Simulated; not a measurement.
MoSe2:
```
MoSe2
1.0
    1.66030     0.95858     7.65739
   -1.66030     0.95858     7.65739
    0.00000    -1.91715     7.65739
Mo Se
1 2
Direct
  0.33322   0.33322   0.33322
  0.59391   0.59391   0.59391
  0.73920   0.73920   0.73920
```

Relaxed with PBE.

Problem. Which orbitals make up the states near the band edges at the PBE level (PAW)?

Solution. Top 1 eV of the valence band: Mo 4d 61 %, Se 4p 35 %. Bottom 1 eV of the conduction band: Mo 4d 65 %, Se 4p 29 %. Projections are on Löwdin-orthogonalised atomic valence shells; empty p or d shells of many metals are not among them.

Problem. Tabulate the density of states.

Solution. States/eV per cell of 3 atoms, in 0.25 eV bins, energy from the valence-band maximum.

```csv
E (eV),total,Se 4p,Mo 4d,Mo 5s
-7.85,0.00,0.00,0.00,0.00
-7.60,0.00,0.00,0.00,0.00
-7.35,0.00,0.00,0.00,0.00
-7.10,0.00,0.00,0.00,0.00
-6.85,0.00,0.00,0.00,0.00
-6.60,0.00,0.00,0.00,0.00
-6.35,0.00,0.00,0.00,0.00
-6.10,0.00,0.00,0.00,0.00
-5.85,0.00,0.00,0.00,0.00
-5.60,0.33,0.23,0.06,0.03
-5.35,1.26,0.85,0.26,0.09
-5.10,1.92,1.25,0.46,0.12
-4.85,3.55,2.22,1.08,0.13
-4.60,3.87,2.53,1.16,0.05
-4.35,0.93,0.65,0.25,0.00
-4.10,0.78,0.54,0.20,0.01
-3.85,3.13,1.97,0.80,0.11
-3.60,4.35,2.71,1.10,0.18
-3.35,1.18,0.72,0.36,0.03
-3.10,2.62,1.72,0.79,0.02
-2.85,3.94,2.39,1.45,0.02
-2.60,2.32,1.28,0.98,0.01
-2.35,1.67,0.93,0.69,0.01
-2.10,1.79,1.00,0.73,0.01
-1.85,4.42,2.91,1.31,0.01
-1.60,3.80,2.39,1.29,0.01
-1.35,2.58,1.73,0.75,0.01
-1.10,2.47,1.81,0.56,0.01
-0.85,2.45,1.21,1.14,0.02
-0.60,3.40,1.12,2.16,0.02
-0.35,2.40,0.71,1.61,0.02
-0.10,0.85,0.19,0.64,0.01
0.15,0.00,0.00,0.00,0.00
0.40,0.00,0.00,0.00,0.00
0.65,0.00,0.00,0.00,0.00
0.90,0.00,0.00,0.00,0.00
1.15,0.00,0.00,0.00,0.00
1.40,0.15,0.04,0.10,0.00
1.65,2.66,0.80,1.71,0.04
1.90,4.36,1.19,3.01,0.03
2.15,4.92,1.43,3.21,0.09
2.40,4.08,1.43,2.37,0.04
2.65,3.40,1.42,1.73,0.01
2.90,2.66,1.18,1.29,0.01
3.15,1.52,0.72,0.68,0.00
3.40,1.48,0.70,0.66,0.00
3.65,1.21,0.65,0.52,0.00
3.90,4.30,2.09,1.93,0.00
4.15,1.22,0.49,0.61,0.00
4.40,0.06,0.02,0.03,0.00
4.65,0.00,0.00,0.00,0.00
4.90,0.00,0.00,0.00,0.00
5.15,0.02,0.00,0.00,0.01
5.40,0.25,0.02,0.01,0.10
5.65,0.61,0.05,0.02,0.22
5.90,0.83,0.07,0.03,0.27
6.15,1.09,0.09,0.04,0.31
```

Space group R3m. The first step of the workflow began from a Materials Project structure, measured or hypothetical; the Crystallography Open Database copy checked does not list it. It is not the phase usual at ambient conditions (space group No. 194). The cell was relaxed with PBE under the symmetry of its start; whether a distortion lowers the energy is not shown. No spin polarisation was allowed. A crystal of weakly bound layers computed without a dispersion correction: the cell and the soft elastic constants depend strongly on that. Scalar-relativistic: spin–orbit coupling is off unless named, which matters more the heavier the elements.

Potentials: the later of the program's two PAW sets.
